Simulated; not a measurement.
# Computed properties of TiAs

TiAs:
```
CELL_PARAMETERS angstrom
      3.19550     0.00000     0.00000
      0.00000     3.19550     0.00000
      0.00000     0.00000     3.19550
ATOMIC_POSITIONS crystal
  Ti 0.00000 0.00000 0.00000
  As 0.50000 0.50000 0.50000
```

Space group Pm-3m (No. 221), CsCl type; conventional cell a = 3.1955 Å, b = 3.1955 Å, c = 3.1955 Å, α = 90.00°, β = 90.00°, γ = 90.00°.

Method: PBE (plane waves, PAW). The cell and atoms are relaxed at this level. Other levels are named where they apply.

### Cell and energy

- Volume per atom = 16.31 Å³
- Density = 6.25 g/cm³
- Formation energy from the elements (no fitted shifts) = -0.57 eV/atom

### Electronic structure

Electronic character: metallic (no gap)
Density of states at the Fermi level: 1.3 states/eV per atom (mean over ±0.08 eV)
Gap with spin–orbit coupling: none (metallic)

### Mechanics

- Bulk modulus (Birch–Murnaghan fit) = 121 GPa
- Pressure derivative B′ = 4.1

The cell is a constructed one: a structure type filled with these elements; neither database checked (COD, Materials Project) lists it. COD files the formula under space group No. 194, so this cell is another polymorph or a model. Whether it is the stable phase at ambient conditions was not checked. Symmetry was held in the PBE relaxation; whether a distortion lowers the energy is not shown. The run is not spin-polarised. The references are the lowest solids computed at this level, not always the standard phases. Spin–orbit coupling is left out wherever it is not named.

Potentials: the earlier of the program's two PAW sets.
